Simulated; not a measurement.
The end point of a relaxation of Hf. Space group P6₃/mmc (No. 194), AFLOW prototype A_hP4_194_ac (A3', as in La). These are PBEsol (plane waves to 420 eV, PAW, scalar-relativistic) values and carry that method's errors.

Space group P6₃/mmc (No. 194); a = b = 3.158 Å, c = 10.068 Å, α = β = 90.00°, γ = 120.00°

```csv
atom,site,symmetry,x,y,z
Hf,2a,-3m.,0.0000,0.0000,0.0000
Hf,2c,-6m2,0.3333,0.6667,0.2500
```

- Volume per atom: 21.74 Å³
- Band gap: no gap (metallic)
- Density of states at the Fermi level: about 1.2 states/eV/atom (0.05 eV Fermi–Dirac broadening, 17×17×5 k-mesh)
- Shortest distances: Hf–Hf 3.11 Å
- k-mesh: 17×17×5

Band energies at high-symmetry points (eV from the Fermi level; labels of this space group; no spin-orbit coupling), from −5 eV up to 1.2 eV:

```csv
point,energies
Γ,-3.73 0.17 0.20 0.83 1.01 1.01 1.13 1.13
M,-3.75 -3.53 -2.82 -2.62 -1.65 -1.57 -1.23 -0.09 0.04 0.91
K,-1.75 -1.75 -1.72 -1.72 -1.69 -1.69 -1.34 -1.34 -0.10 0.10 0.10 0.45
A,-4.07 -4.07 0.22 0.22 1.02 1.02
L,-3.38 -3.38 -3.07 -3.07 -1.94 -1.94 -0.20 -0.20 0.88 0.88
H,-1.94 -1.94 -1.71 -1.71 -1.49 -1.49 -1.33 -1.33 0.14 0.14 0.15 0.15
```

No spin polarisation in the result.

The run could not lose the symmetry of its start; a randomly shaken copy of 8 atoms returns to this structure.

All atoms sit on sites fixed by symmetry, so only the cell could relax.

The relaxed structure here is a generated cell of Hf: the first start was made by placing the elements on the sites of a structure type, and the end was not matched to a known phase here, so it may be hypothetical. Hf's known form at ambient conditions is hcp, which has the same space group but atoms on the 2c site only; the double-hcp stacking here is a different structure.
